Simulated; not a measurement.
## Settings compared: Sr₂TaInN₆

Input:

```yaml
crystal:
  lattice:
    - [0.0, 5.806035, 0.0]
    - [5.806035, 0.0, 0.0]
    - [2.903017, 2.903017, -4.116112]
  atoms:
    - { symbol: Sr, position: [0.75, 0.25, 0.5] }
    - { symbol: Sr, position: [0.25, 0.75, 0.5] }
    - { symbol: In, position: [0.0, 0.0, 0.0] }
    - { symbol: Ta, position: [0.5, 0.5, 0.0] }
    - { symbol: "N", position: [0.2641, 0.2641, 0.4718] }
    - { symbol: "N", position: [0.7359, 0.7359, 0.5282] }
    - { symbol: "N", position: [0.28, 0.2229, 0.0] }
    - { symbol: "N", position: [0.2229, 0.72, 0.0] }
    - { symbol: "N", position: [0.72, 0.7771, 0.0] }
    - { symbol: "N", position: [0.7771, 0.28, 0.0] }
  symmetry: { tolerance: 0.0003 }
kpoints:
  mp_grid: { grid: [5, 5, 5], shift: [0, 0, 0] }
magnetization:
  spin_polarized: false
scf:
  occupations: { method: fermi_dirac }
hamiltonian:
  pseudopotentials: { kind: paw }
  xc: r2scan
basis:
  ecutwfc: 500
output:
  forces: true
  stress: true
  eigenvalues: true
```

Run with:

```bash
dft run input.yaml --threads 1 --pin off --max-ram 2560MiB --backend cpu --events-out ev --progress --plain --runs-dir out
```

Origin of the cell: a known structure type with other elements, at an estimated volume, so it need not be a known compound.

The smearing width isn't typed, so it takes its default of 0.1 eV.

Output of this run (shortened):

```
Pseudopotentials: kind: paw
Pseudopotential: Sr, paw, valence charge 10, recommended cutoff 500 eV (meta_gga), Sr.paw
Pseudopotential: In, paw, valence charge 13, recommended cutoff 500 eV (meta_gga), In.paw
Pseudopotential: Ta, paw, valence charge 13, recommended cutoff 500 eV (meta_gga), Ta.paw
Pseudopotential: N, paw, valence charge 5, recommended cutoff 500 eV (meta_gga), N.paw
Functional definition: r2SCAN
  exchange = r2scan_x(k0 = k0, k1 = k1, a1 = a1)
  correlation = r2scan_c
Crystal: 10 atoms, lattice volume = 138.754 Å³
Basis set: ecut = 500 eV, 3527 PW (Γ), exchange–correlation on 180×180×180 points (64 copies of the dense FFT grid, shifted against one another)
Bands: 48, of which v1, the nominal top of the filled ones, is band 38 counted from 1 (37 counted from 0)
[… 15 lines left out …]
Initial density: superposition of atomic densities (neutral atoms: chi_scale 0, normalization atom), corrected by the library's trained network
Functional: x = r2scan, c = r2scan; τ floored in thin density (d = 2e-4 eV/Å³)
SCF iter   1: F=—  HF=-24974.300760 eV  Δρ=9.01e-3  dr2=7.43e-2  dr2_τ=3.38e-1  defer=25
SCF iter   2: F=—  HF=-24974.513161 eV  Δρ=5.66e-3  dr2=3.45e-2  dr2_τ=1.25e-3  defer=44
SCF iter   3: F=—  HF=-24974.512677 eV  Δρ=3.68e-3  dr2=2.40e-2  dr2_τ=3.46e-3  defer=44
SCF iter   4: F=—  HF=-24974.510500 eV  Δρ=1.42e-3  dr2=3.28e-3  dr2_τ=4.24e-4  defer=44
SCF iter   5: F=—  HF=-24974.510293 eV  Δρ=4.57e-4  dr2=2.57e-4  dr2_τ=3.83e-5  defer=44
SCF iter   6: F=—  HF=-24974.510352 eV  Δρ=1.65e-4  dr2=4.97e-5  dr2_τ=1.62e-6  defer=44
SCF iter   7: F=—  HF=-24974.510499 eV  Δρ=2.97e-5  dr2=2.00e-6  dr2_τ=8.25e-8  defer=44
SCF iter   8: F=—  HF=-24974.510499 eV  Δρ=1.19e-5  dr2=2.68e-7  dr2_τ=1.02e-8  defer=44
SCF iter   9: F=-24974.510499 eV  HF=-24974.510499 eV  Δρ=1.70e-6  dr2=7.73e-9  dr2_τ=3.16e-10
SCF 1 converged in 9 iterations: F = -24974.510499 eV  dr2 = 7.73e-9
SCF converged after 9 iterations
Free energy (F): -24974.510499 eV
Harris-Foulkes:  -24974.510499 eV  (|F-HF|=4.07e-9)
Internal energy: -24974.223195 eV  (E = F + TS)
E sigma→0 (E₀):  -24974.366847 eV
Entropy (-TS):   -0.287304 eV (-28.730 meV/atom)
Fermi energy:    9.679900 eV
--- Per-component energies (eV) ---
  E_band       = -305.214198
  E_kinetic    = 1874.672994
  E_local      = -4134.206423  (includes V_loc(G=0)·N_el)
  E_nonlocal   = 1065.659819
  E_hartree    = 1322.271012
  E_xc         = -1085.988907
  E_vxc        = -1185.838713  (∫ρ·V_xc dr)
  E_paw        = -18813.542093  (= ΣΔE_a)
  E_vpaw       = -637.085984  (= ΣTr[D̂ρ^β])
  E_aug_tail   = 0.000190  (compensation charges beyond the density's cutoff)
  E_vtau       = 67.043562  (kinetic-family band-sum trace: ∫τ·v_τ [+ j·A + Jᵃ·Aᵃ] dr)
  E_ewald      = -5202.829593
  E_core_change = -0.260195  (= ΣΔE_core)
  E_smearing   = -0.287304  (= −TS)
  Σ components = -24974.510499   (vs F -24974.510499, Δ=0.00e0)
--- Forces (eV/Å), atoms counted from 1 ---
  atom   1  Sr     0.000000    -0.000000    -0.000000
[… 4 lines left out …]
  atom   6  N      0.000000     0.000000     1.107736
  atom   7  N      1.065919     0.915057    -0.000000
  atom   8  N     -0.915057     1.065919    -0.000000
  atom   9  N     -1.065919    -0.915057     0.000000
  atom  10  N      0.915057    -1.065919     0.000000
  max |Σ_I F_I| component: 2.22e-16 eV/Å
--- Stress (GPa, compression-positive) ---
        4.910056      -0.000001       0.000000
        0.000001       4.910056       0.000000
        0.000000       0.000000      10.116668
  P = ⅓ Tr σ = 6.6456 GPa (66.456 kbar)
```

The same input was run again with these changes:

1. `basis.ecutrho_ratio` default → 12; `scf.convergence.dr2_threshold` default → 1.0e-06; `kpoints.mp_grid.grid` [5, 5, 5] → [6, 6, 6]
2. `hamiltonian.pseudopotentials` { kind: paw } → { kind: nc, accuracy: standard }
3. `kpoints.mp_grid.grid` [5, 5, 5] → [6, 6, 6]
4. `basis.ecutwfc` 500 → "400 K"; `scf.max_iter` default → 75

```
 run            end  SCF iterations  P (GPa)  max force component (eV/Å)  moment (μB)  ΔE(σ→0) (meV/atom)
base      converged               9     6.65                       1.108            –                   0
   1      converged               8     6.75                       1.138            –               -0.93
   2      converged              10     7.33                       1.124            –                   –
   3      converged               9     6.75                       1.138            –               -0.92
   4  input refused               0        –                           –            –                   –
```

Energies are compared only where functional, datasets, charge and starting cell are the same.

Caveats of the base run: no moments, though an odd count or open d shells may carry them; no spin-orbit coupling, though heavy elements are present; the k mesh is coarse if the cell is a metal.

Run 1: the SCF threshold is loose for forces.
Run 2: the cutoff lies below the datasets' advice; the norm-conserving files were made for PBE, not for this functional.

Time of the base run: 20 s on 1 thread of Arm Neoverse V2, with other jobs on the host, peak memory 0.87 GiB, from the program's own first density.
